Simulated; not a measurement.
Here is the system:

GaSe:
```
GaSe
1.0
    3.71269     0.00000     0.00000
   -1.85635     3.21528     0.00000
    0.00000     0.00000    31.38151
Ga Se
8 8
Direct
  0.33333   0.66667   0.21227
  0.66667   0.33333   0.71227
  0.00000   0.00000   0.53958
  0.00000   0.00000   0.03958
  0.33333   0.66667   0.28888
  0.66667   0.33333   0.78888
  0.00000   0.00000   0.96298
  0.00000   0.00000   0.46298
  0.00000   0.00000   0.67528
  0.00000   0.00000   0.17528
  0.66667   0.33333   0.92596
  0.33333   0.66667   0.42596
  0.66667   0.33333   0.07662
  0.33333   0.66667   0.57662
  0.00000   0.00000   0.32592
  0.00000   0.00000   0.82592
```

This is the LDA-relaxed structure.

Q: All from DFT-LDA with PAW potentials, unless another level is named. Predict the hole effective mass.

A: 0.073, 1.4, 1.4 mₑ (principal values).

Q: Next, the band gap?

A: 0.82 eV (direct).

Q: What about the gap with spin–orbit coupling?

A: 0.79 eV.

Q: Next, the valence-band maximum?

A: at Γ.

Space group P6_3mc. The first step of the workflow began from a Materials Project structure, measured or hypothetical; the Crystallography Open Database files this formula in space group No. 186, but the cells were not matched. It is not the phase usual at ambient conditions (space group No. 194). The LDA relaxation kept the symmetry of its start; its stability against distortions is not shown here. A crystal of weakly bound layers computed without a dispersion correction: the cell and the soft elastic constants depend strongly on that. Spin–orbit coupling is left out wherever it is not named.

Potentials: the later of the program's two PAW sets.
